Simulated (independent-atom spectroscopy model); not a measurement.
Calculated: specular X-ray reflectivity by Parratt recursion with Névot-Croce roughness and Henke factors; no beam divergence or background; θ is the grazing angle of incidence, not 2θ. Photon energy 8047.8 eV (λ = 1.5406 Å).

Question: A film of WS₂ lies on Al₂O₃ (density 3.95 g/cm³, roughness 0.32 nm). What thickness, density and surface roughness give this curve?

(θ (°), log₁₀ R): (0.100, -0.02), (0.150, -0.03), (0.200, -0.04), (0.250, -0.07), (0.300, -0.19), (0.350, -0.46), (0.400, -0.96), (0.450, -1.65), (0.500, -1.91), (0.550, -1.84), (0.600, -1.94), (0.650, -2.22), (0.700, -2.65), (0.750, -2.96), (0.800, -2.86), (0.850, -2.78), (0.900, -2.86), (0.950, -3.10), (1.000, -3.50), (1.050, -3.82), (1.100, -3.67), (1.150, -3.52), (1.200, -3.54), (1.250, -3.74), (1.300, -4.12), (1.350, -4.58), (1.400, -4.46), (1.450, -4.21), (1.500, -4.15), (1.550, -4.28), (1.600, -4.61), (1.650, -5.20), (1.700, -5.36), (1.750, -4.92), (1.800, -4.75), (1.850, -4.79), (1.900, -5.04), (1.950, -5.59), (2.000, -6.53), (2.050, -5.73), (2.100, -5.38), (2.150, -5.31), (2.200, -5.46), (2.250, -5.87), (2.300, -6.93), (2.350, -6.77), (2.400, -6.05), (2.450, -5.86), (2.500, -5.91), (2.550, -6.17), (2.600, -6.75), (2.650, -7.55), (2.700, -6.76), (2.750, -6.43), (2.800, -6.38), (2.850, -6.52), (2.900, -6.86), (2.950, -7.35), (3.000, -7.30), (3.050, -6.99)

Answer: The curve was made with thickness 13.5 nm, density 6.46 g/cm³ and roughness 0.59 nm. In a fit the fringe spacing fixes the thickness, the fringe contrast, and the critical angle where the film's is the higher one, the density, and the decay at high angle the roughness. Three successive clear minima on this grid, from 2.3° to 2.95°, give λ/(2Δsin θ) ≈ 14 nm without a refraction correction.
